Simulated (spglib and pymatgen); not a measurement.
NbSi2: a form to analyse

```cif
data_Nb3Si6
_chemical_formula_sum 'Nb3 Si6'
_space_group_name_H-M_alt 'P6422'
_space_group_IT_number 181
_space_group_name_Hall 'P 64 2 (0 0 2)'
_cell_length_a 4.80586
_cell_length_b 4.80586
_cell_length_c 6.58816
_cell_angle_alpha 90.000
_cell_angle_beta 90.000
_cell_angle_gamma 120.000
loop_
_atom_site_label
_atom_site_type_symbol
_atom_site_symmetry_multiplicity
_atom_site_Wyckoff_symbol
_atom_site_fract_x
_atom_site_fract_y
_atom_site_fract_z
_atom_site_occupancy
Nb1 Nb 3 c 0.50000 0.00000 0.00000 1
Si1 Si 6 i 0.15808 0.31616 0.00000 1
```

Q: Compute the powder pattern for neutron radiation (λ = 1.5401 Å).

A: Simulated powder pattern, neutron, λ = 1.5401 Å (kinematic, ideal powder, no thermal factors, coherent scattering alone; the 30 strongest lines at most, above 1 %, up to 2θ = 90°):

| 2θ (°) | d (Å) | I/Imax (%) | hkl |
|---|---|---|---|
| 25.28 | 3.519 | 9.7 | (1 0 -1 1) |
| 34.69 | 2.583 | 5.3 | (1 0 -1 2) |
| 37.38 | 2.403 | 14 | (1 1 -2 0) |
| 39.89 | 2.257 | 100 | (1 1 -2 1) |
| 41.05 | 2.196 | 36 | (0003) |
| 43.44 | 2.081 | 3.6 | (2 0 -2 0) |
| 46.74 | 1.941 | 76 | (1 1 -2 2) |
| 56.72 | 1.621 | 13 | (1 1 -2 3) |
| 58.62 | 1.573 | 2.0 | (2 1 -3 0) |
| 60.37 | 1.531 | 2.1 | (1 0 -1 4) |
| 60.43 | 1.530 | 3.4 | (2 1 -3 1) |
| 61.30 | 1.511 | 4.1 | (2 0 -2 3) |
| 65.70 | 1.420 | 3.0 | (2 1 -3 2) |
| 67.43 | 1.387 | 5.5 | (3 0 -3 0) |
| 69.06 | 1.359 | 41 | (1 1 -2 4) |
| 69.11 | 1.358 | 40 | (3 0 -3 1) |
| 74.05 | 1.279 | 2.9 | (2 1 -3 3) |
| 74.07 | 1.279 | 37 | (3 0 -3 2) |
| 75.61 | 1.256 | 1.5 | (1 0 -1 5) |
| 79.72 | 1.201 | 38 | (2 2 -4 0) |
| 82.07 | 1.173 | 8.7 | (3 0 -3 3) |
| 83.60 | 1.155 | 33 | (1 1 -2 5) |
| 85.21 | 1.138 | 2.2 | (2 1 -3 4) |
| 85.26 | 1.137 | 3.9 | (3 1 -4 1) |
| 89.06 | 1.098 | 12 | (0006) |
| 89.96 | 1.089 | 3.7 | (3 1 -4 2) |

Coordinates from mp-12104 of the Materials Project (computed, not measured). (spglib and pymatgen; tolerance 0.01 Å.)
